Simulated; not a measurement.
The relaxed structure here is a generated cell of Zr: the first start was made by placing the elements on the sites of a structure type, and the end was not matched to a known phase here, so it may be hypothetical. Known forms of Zr include space group No. 194.

The end point of a relaxation of Zr. Space group P6/mmm (No. 191), AFLOW prototype A_hP1_191_a (A_f, as in Sn). Method: r2SCAN (plane waves to 500 eV, PAW, scalar-relativistic).

Space group P6/mmm (No. 191); a = b = 3.007 Å, c = 3.033 Å, α = β = 90.00°, γ = 120.00°

| atom | site | symmetry | x | y | z |
|---|---|---|---|---|---|
| Zr | 1a | 6/mmm | 0.0000 | 0.0000 | 0.0000 |

- Volume per atom: 23.75 Å³
- Band gap: zero (metallic)
- Density of states at the Fermi level: about 0.63 states/eV/atom (0.05 eV Fermi–Dirac broadening, 18×18×15 k-mesh)
- Shortest distances: Zr–Zr 3.01 Å
- k-mesh: 18×18×15

Band energies at high-symmetry points (eV from the Fermi level; labels of this space group; no spin-orbit coupling), from −5 eV up to 3.0 eV:

```tsv
point	energies
Γ	-1.70 1.48 1.48
M	-2.85 -0.44 1.47 2.29
K	-0.29 -0.29 -0.20
A	-2.61 -0.17 2.02 2.02
L	-2.81 -1.64 2.46
H	-1.28 -1.28 1.44 1.44
```

No spin polarisation in the result.

The run could not lose the symmetry of its start, so the end can be a saddle point.

It was reached from a disturbed copy of a Pm-3m (No. 221) cell (simple cubic type), against which it lies -0.55 eV/atom.
